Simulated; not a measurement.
One crystal and one scan (energy against volume) at two levels, PBEsol (plane waves to 420 eV, PAW, scalar-relativistic) and PBE (plane waves to 420 eV, PAW, scalar-relativistic), each from its own relaxed cell and on its own mesh. The cell shown is that of PBEsol.

SnSe (rock salt)

```xyz
2
Lattice="2.1037 1.2146 3.4346 -2.1037 1.2146 3.4346 0.0000 -2.4291 3.4346" Properties=species:S:1:pos:R:3 pbc="T T T"
Sn     0.0000     0.0000     5.1518
Se     0.0000     0.0000     0.0000
```

Equation-of-state scan: isotropic scaling of the cell above, V₀ being its volume. Symmetry pins the atoms to their sites.

Energies are smeared free energies. SnSe was relaxed with its symmetry unable to fall. The relaxation of SnSe began in P3_121 and ended in this group. This is one of several known forms of SnSe; the measured ambient cells at hand have space group No. 62. Percentages come from the unrounded values. Both scans cover V/V₀ from 0.940 to 1.060.

Results of PBEsol:

```
Item                                                       Result
---------------------------------------------------------  ------
Lattice constant a (Å)                                      5.950
Pressure at the smallest volume (GPa)                         3.9
Bulk modulus B₀ (third-order Birch-Murnaghan fit) (GPa)      55.7
Pressure for 5 % compression (fit) (GPa)                      3.2
```

### Question
Estimate the PBE values.

### Answer
```json
[
 {"quantity": "Lattice constant a (Å)", "PBE": "6.061", "PBEsol − PBE": "-0.111 (-1.8 %)"},
 {"quantity": "Pressure at the smallest volume (GPa)", "PBE": "3.4", "PBEsol − PBE": "+0.5 (+14 %)"},
 {"quantity": "Bulk modulus B₀ (third-order Birch-Murnaghan fit) (GPa)", "PBE": "48.5", "PBEsol − PBE": "+7.2 (+15 %)"},
 {"quantity": "Pressure for 5 % compression (fit) (GPa)", "PBE": "2.8", "PBEsol − PBE": "+0.4 (+15 %)"}
]
```

PBEsol gives the higher value for: pressure at the smallest volume; bulk modulus B₀; pressure for 5 % compression. PBEsol gives the lower value for: lattice constant a. Neither level is exact: the differences show how much the result hangs on the functional.

(A scan under strain: stresses follow from slopes of the energy per volume, elastic moduli from its curvatures.)
